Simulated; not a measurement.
Data:

Mg3Ga7Co2:
```cif
data_Co8Ga28Mg12
_chemical_formula_sum 'Mg12 Ga28 Co8'
_space_group_name_H-M_alt 'C2/c'
_space_group_IT_number 15
_space_group_name_Hall '-C 2yc'
_cell_length_a 8.98317
_cell_length_b 9.37523
_cell_length_c 9.26980
_cell_angle_alpha 90.000
_cell_angle_beta 93.712
_cell_angle_gamma 90.000
loop_
_space_group_symop_operation_xyz
  'x, y, z'
  '-x, -y, -z'
  '-x, y, -z+1/2'
  'x, -y, z+1/2'
  'x+1/2, y+1/2, z'
  '-x+1/2, -y+1/2, -z'
  '-x+1/2, y+1/2, -z+1/2'
  'x+1/2, -y+1/2, z+1/2'
loop_
_atom_site_label
_atom_site_type_symbol
_atom_site_symmetry_multiplicity
_atom_site_Wyckoff_symbol
_atom_site_fract_x
_atom_site_fract_y
_atom_site_fract_z
_atom_site_occupancy
Mg1 Mg 8 f 0.19339 0.44547 0.30421 1
Mg2 Mg 4 e 0.00000 0.14805 0.25000 1
Ga1 Ga 4 e 0.00000 0.23147 0.75000 1
Ga2 Ga 8 f 0.06608 0.37141 0.01795 1
Ga3 Ga 8 f 0.27748 0.16645 0.39813 1
Ga4 Ga 8 f 0.37659 0.43197 0.02735 1
Co1 Co 8 f 0.25791 0.22576 0.14451 1
```
(The calculation used a cell of 24 atoms; values per cell refer to that cell.)

This is the r²SCAN-relaxed structure.

**Question.** All from DFT-r²SCAN with PAW potentials, unless another level is named. Estimate the density of states at the Fermi level.

**Answer.** 0.39 states/eV per atom (mean over ±0.08 eV).

**Question.** And the formation energy from the elements (no fitted shifts)?

**Answer.** -0.20 eV/atom.

The first step of the workflow began from a Materials Project structure, measured or hypothetical; the Crystallography Open Database copy checked does not list it. Whether it is the stable phase at ambient conditions was not checked. The cell was relaxed with r²SCAN under the symmetry of its start; its stability against distortions is not shown here. No spin polarisation was allowed. The references are the lowest solids computed at this level, not always the standard phases. Scalar-relativistic: spin–orbit coupling is off unless named, which matters more the heavier the elements.

Potentials: the later of the program's two PAW sets.
